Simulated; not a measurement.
Input and command of a calculation (plane waves; scalar-relativistic PAW potentials unless the input names others):

```yaml
crystal:
  lattice:
    - [0.0, 3.0701497769, -3.0701497769]
    - [5.8202367547, 0.0, 0.0]
    - [-2.9101183774, -6.3789612218, -3.3088114449]
  atoms:
    - { symbol: cd, position: [1.0052950666, 0.0052950666, 1.0105901333] }
    - { symbol: Cd, position: [0.3280382667, 0.3280382667, 0.6560765334] }
    - { symbol: Ag, position: [0.6666666667, 0.6666666667, 0.3333333333] }
    - { symbol: Br, position: [0.0147831314, 0.5147831314, 0.0295662628] }
    - { symbol: Br, position: [0.3185502019, 0.8185502019, 0.6371004039] }
    - { symbol: Br, position: [0.6666666667, 0.1666666667, 0.3333333333] }
basis:
  ecutwfc: 420
kpoints:
  mp_grid: { grid: [10, 10, 10] }
hamiltonian:
  xc: pbe
scf:
  occupations: { method: gaussian, width: 0.1 }
  max_iter: 80
output:
  forces: true
  eigenvalues: true
  stress: true
```

```bash
dft run input.yaml --threads 1 --pin off --max-ram 2560MiB --backend cpu --events-out ev --progress --plain --runs-dir out
```

Question: What will the program do with this input?

Answer: The program refuses it, because of an unknown element (crystal.atoms[0].symbol: "Cd" → "cd"). With the sound run's settings it is accepted.

Abridged log:
```
Error: YAML parse error: error: line 7 column 17: `cd` is not an element symbol (H … Og, case-exact)
 --> <input>:7:17
  |
5 |     - [-2.9101183774, -6.3789612218, -3.3088114449]
6 |   atoms:
7 |     - { symbol: cd, position: [1.0052950666, 0.0052950666, 1.0105901333] }
  |                 ^ `cd` is not an element symbol (H … Og, case-exact)
8 |     - { symbol: Cd, position: [0.3280382667, 0.3280382667, 0.6560765334] }
9 |     - { symbol: Ag, position: [0.6666666667, 0.6666666667, 0.3333333333] }
  |
```